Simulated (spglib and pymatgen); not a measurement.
A powder of ZrMo$_{2}$ is cubic.

Simulated powder pattern, Mo Kα, λ = 0.71073 Å (kinematic, ideal powder, no thermal factors, no anomalous dispersion; the 18 strongest lines at most, above 1 %, up to 2θ = 45°):

```tsv
2θ (°)	I/Imax (%)
9.29	7.0
15.19	25
17.83	100
18.63	42
21.55	5.8
23.51	1.7
26.47	10
28.11	36
30.66	32
32.10	1.3
34.38	4.6
35.69	13
36.12	17
37.78	1.3
40.94	5.2
42.07	22
43.91	4.9
```

Q: Index the lines and give the lattice centring and cell parameters.

A: With 1/d² = (h² + k² + l²)/a², the values of sin²θ stand in the ratios 3 : 8 : 11 : 12 : 16 : 19 : 24 : 27 : 32 : 35 : 40 : 43 : 44 : 48 : 56 : 59 : 64. Centring F, a = b = c = 7.604 Å, α = β = γ = 90.00°. Lines: 9.29° (111), 15.19° (220), 17.83° (311), 18.63° (222), 21.55° (400), 23.51° (331), 26.47° (422), 28.11° (511)+(333), 30.66° (440), 32.10° (531), 34.38° (620), 35.69° (533), 36.12° (622), 37.78° (444), 40.94° (642), 42.07° (731)+(553), 43.91° (800). The structure behind the pattern has space group Fd-3m, origin choice 1 (No. 227); the lines alone need not fix it.

The structure is the DFT-relaxed one (GGA, GGA+U or r2SCAN) of Materials Project entry mp-2049. Worked out with spglib and pymatgen to 0.01 Å.
